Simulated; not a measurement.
## Ac2Te in the antifluorite structure

Computed with an electronic-structure code (plane waves, PAW, 600 eV cutoff): PBEsol, scalar-relativistic, no spin polarisation, Γ-centred 8×8×8 mesh, 0.05 eV Gaussian smearing; PAW files: the program's generated set soft_2.

```
Ac Te
1.0
     0.00000    3.88749    3.88749
     3.88749    0.00000    3.88749
     3.88749    3.88749    0.00000
Ac Te
2 1
Direct
  0.25000 0.25000 0.25000
  0.75000 0.75000 0.75000
  0.00000 0.00000 0.00000
```

The start was a prototype's sites filled with these elements, not a measured cell.

The cell above was scaled in volume, its shape and atoms being fixed by the lattice's symmetry. Energies are counted from the cell above.

Cell and atoms are those of this level's equilibrium.

| V (Å³/atom) | ΔE (meV/atom) | P from the stress (GPa) |
| --- | --- | --- |
| 37.600 | 8.34 | 1.88 |
| 38.383 | 1.80 | 0.85 |
| 39.167 | 0.00 | -0.07 |
| 39.950 | 2.44 | -0.89 |
| 40.733 | 8.69 | -1.63 |

**Question.** Do the energies and the pressures agree? Compare −ΔE/ΔV between neighbouring points (1 meV/Å³ = 0.1602 GPa) with the mean of their pressures.

**Answer.** 
```json
{"interval (Å³/atom)": "37.60 to 38.38", "−ΔE/ΔV (GPa)": "1.3", "mean P (GPa)": "1.4"}
{"interval (Å³/atom)": "38.38 to 39.17", "−ΔE/ΔV (GPa)": "0.4", "mean P (GPa)": "0.4"}
{"interval (Å³/atom)": "39.17 to 39.95", "−ΔE/ΔV (GPa)": "-0.5", "mean P (GPa)": "-0.5"}
{"interval (Å³/atom)": "39.95 to 40.73", "−ΔE/ΔV (GPa)": "-1.3", "mean P (GPa)": "-1.3"}
```
They differ by 0.03 GPa at most.

**Question.** What do the two routes give for V0, B0 and B0′?

**Answer.** A third-order Birch–Murnaghan fit of the energies: V0 = 39.09 Å³/atom, B0 = 44 GPa, B0′ = 4.5. A polynomial of P in ln V, with B = −dP/d ln V at P = 0: V0 = 39.11 Å³/atom, B0 = 44 GPa, B0′ = 4.5.

B0·V0 = 43.7 GPa × 39.09 Å³ = 10.67 eV/atom sets the scale: near the minimum ΔE ≈ ½ B0 V0 x², with x = V/V0 − 1, and a pressure of 0.4 GPa squeezes the volume by about 1 %. At the ends of the curve: x = −3.8 % predicts 7.8 meV/atom and the run gives 8.3; x = +4.2 % predicts 9.4 meV/atom and the run gives 8.7. Compression costs more and expansion less than the parabola says, since the crystal stiffens as it shrinks; B0′ measures that.

No spin–orbit coupling, a notable omission for heavy elements. The run is a metal.

Timing: 5 of the runs behind this (PBEsol single point; inputs of 3 atoms) needed 3.9 to 20 s of wall time each (median 4.2 s), on 4 threads of Arm Neoverse V1. Launch command: `dft run input.yaml --threads 4 --pin off --max-ram 4096MiB --backend cpu --events-out ev --progress --plain --runs-dir out`. The hosts were shared, so the times are rough. The program was a development build.
